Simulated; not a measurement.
# Si₅C₂: a first pass over candidate cells

Method: DFT PBE, scalar-relativistic, plane waves, PAW. The screen uses 420 eV, coarse Γ-centred meshes (up to 0.6 Å⁻¹ on the start cell), Gaussian smearing of 0.2 eV, tolerances of 0.08 eV/Å and 0.8 GPa and 16 steps at most, with the symmetry of each start kept. No spin polarisation. Energies are free energies per atom, good to about 0.1 eV/atom between metallic cells, end volumes are rough, and groups of ends are read at 0.1 Å.

The candidates are structure types from databases with the species swapped, cells proposed by chemical analogy and random cells on Wyckoff sites, with guessed sizes.

```csv
#,made from,sites,V start (Å³/atom)
1,random sites (Cmmm),"Si 8p, 2c; C 4j",15.9
2,random sites (P4/mmm),"Si 1b, 2h, 2h; C 2g",17.8
3,random sites (P4/mmm),"Si 4i, 1a; C 2g",14.9
4,random sites (P6/mmm),"Si 4h, 1b; C 2e",14.7
5,random sites (P-6m2),"Si 2h, 2i, 1c; C 2g",15.1
6,Ga2Te5 cell (I4/m),"Si 8h, 2a; C 4d",15.8
7,random sites (P6/mmm),"Si 3f, 2e; C 2e",16.8
8,random sites (F-43m),"Si 16e, 4c; C 4a, 4d",16.6
9,random sites (P-6m2),"Si 3j, 2g; C 2i",16.2
10,random sites (P6/mmm),"Si 3f, 2d; C 1b, 1a",15.1
11,random sites (P-6m2),"Si 2h, 2h, 1f; C 2i",14.1
12,proposed by analogy (I4_1/amd),"Si 8e, 8e, 4a; C 8e",13.8
13,random sites (P6/mmm),"Si 1a, 3g, 1b; C 2d",13.9
14,random sites (Pmmm),"Si 4v, 1h; C 2m",15.4
15,B5W2 cell (R-3m),"Si 6c, 6c, 3b; C 6c",11.8
16,proposed by analogy (R3m),"Si 3a, 3a, 3a, 3a, 3a, 3a, 3a, 3a, 3a, 3a; C 3a, 3a, 3a, 3a",13.8
17,proposed by analogy (C2/c),"Si 8f, 8f, 4e; C 8f",13.8
18,Rb2Te5 cell (C2/m),"Si 2a, 8j; C 4i",15.8
19,random sites (P4/mmm),"Si 4o, 1b; C 2h",16.4
20,random sites (F-43m),"Si 4b, 16e; C 4a, 4c",15.7
```

Q: What does the screen give?

A: The lowest end, though stopped early, has space group R3m (No. 160) and 13.3 Å³/atom; only candidate 16 reaches it. The lowest start before relaxing, candidate 12, ends close behind. 1 other end lies within 0.1 eV/atom of it, so the top isn't resolved yet.

```
 #  E start (eV/atom)  E end (eV/atom)  end group  V end (Å³/atom)       finished  same end as
16               0.49             0.00        R3m             13.3  stopped early            -
12               0.49             0.08   I4_1/amd             14.1            yes            -
 6               0.80             0.32     I4/mmm             14.1            yes            -
11               3.55             0.33      P-6m2             13.9  stopped early            -
17               1.05             0.38       C2/c             12.2            yes            -
18               1.85             0.39       C2/m             13.3            yes            -
14               2.94             0.54       Pmmm             14.6            yes            -
15               2.81             0.55       R-3m             13.4  stopped early            -
 5               1.15             0.66      P-6m2             16.5            yes            -
 2               6.00             0.82     P4/mmm             12.4  stopped early            -
19               3.80             0.87     P4/mmm             16.8            yes            -
 1               8.37             0.97       Cmmm             12.7  stopped early            -
 3               1.78             1.00     P4/mmm             14.4            yes            -
 9               2.92             1.08      P-6m2             21.7            yes            -
13               6.09             1.13     P6/mmm             20.6            yes            -
 4               1.70             1.26     P6/mmm             15.9            yes            -
 7               4.83             1.32     P6/mmm             29.7            yes            -
20               4.02             1.40      F-43m             15.3            yes            -
10               2.81             1.51     P6/mmm             13.0            yes            -
 8               4.00             1.56      F-43m             21.4            yes            -
```

Energies count from the lowest end; groups are read at 0.1 Å. Cells stopped early, at the step cap or the time limit, are upper bounds. Ends are matched loosely, so a merged end can be a slightly distorted copy, and ends listed apart can be strained forms of one structure.

The runs shown took about 44 CPU minutes on Intel(R) Xeon(R) Processor @ 2.50GHz (Skylake/Cascade Lake), a shared host. Some structure types and database cells were kept out of the candidates from the start, so a known form may be missing.
